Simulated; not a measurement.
# Computed frozen-phonon scan: NbN (rock salt)

Starting cell, NbN (rock salt):

```yaml
crystal:
  lattice:
    - [0.00000, 4.42125, 4.42125]
    - [2.21063, 0.00000, 2.21063]
    - [2.21063, 2.21063, 0.00000]
  atoms:
    - { symbol: N, position: [0.00000, 0.00000, 0.00000] }
    - { symbol: N, position: [0.50000, 0.00000, 0.00000] }
    - { symbol: Nb, position: [0.25000, 0.50000, 0.50000] }
    - { symbol: Nb, position: [0.75000, 0.50000, 0.50000] }
```

A phonon eigenvector at L = (0.5, 0.0, 0.0) is frozen into this cell: atom i moves by Q times the vector below, so Q is the largest atomic displacement, in Å. The cell is held. (q is in reciprocal vectors of the primitive cell; the cell shown is doubled to hold the pattern.)

| atom | x | y | z |
|---|---|---|---|
| Nb3 | -0.577 | 0.577 | 0.577 |
| Nb4 | 0.577 | -0.577 | -0.577 |

Atoms not listed stay in place.

Computed with PBE (plane waves to 420 eV, PAW, scalar-relativistic). k mesh 9×18×18 (Γ-centred), Fermi-Dirac smearing 0.05 eV. E stands for the smeared free energy. Compression counts positive. With partly filled bands, energies and forces of such displacements shift with the k mesh and the smearing. NbN is run without spin polarisation. NbN was relaxed with its symmetry unable to fall. This is a high-temperature form of NbN. ΔE is measured from the undisplaced structure.

| Q (Å) | ΔE (eV/cell) | −dE/dQ from forces (eV/Å) | P (GPa) |
|---|---|---|---|
| -0.180 | 0.320 | 4.262 | 8.2 |
| -0.150 | 0.215 | 2.898 | 5.7 |
| -0.120 | 0.137 | 2.355 | 3.6 |
| -0.090 | 0.076 | 1.745 | 2.0 |
| -0.060 | 0.033 | 1.117 | 0.9 |
| -0.030 | 0.008 | 0.529 | 0.2 |
| 0.000 | 0.000 | 0.000 | 0.0 |
| 0.030 | 0.008 | -0.529 | 0.2 |
| 0.060 | 0.033 | -1.117 | 0.9 |
| 0.090 | 0.076 | -1.745 | 2.0 |
| 0.120 | 0.137 | -2.355 | 3.6 |
| 0.150 | 0.215 | -2.898 | 5.7 |
| 0.180 | 0.320 | -4.262 | 8.2 |

What the scan shows:

The energy at Q = 0.180 Å comes out as 320 meV/cell. Space group of the distorted cell: R-3m (No. 166), lowered from Fm-3m. Symmetry of the curve: even: the same for both signs. Shape of the curve: a single well with its minimum at or next to zero displacement.

The 13 points together took roughly 4 core-minutes.

(For displaced atoms, the force is minus the slope of the energy, and its curvature is a force constant, which sets phonon frequencies.)
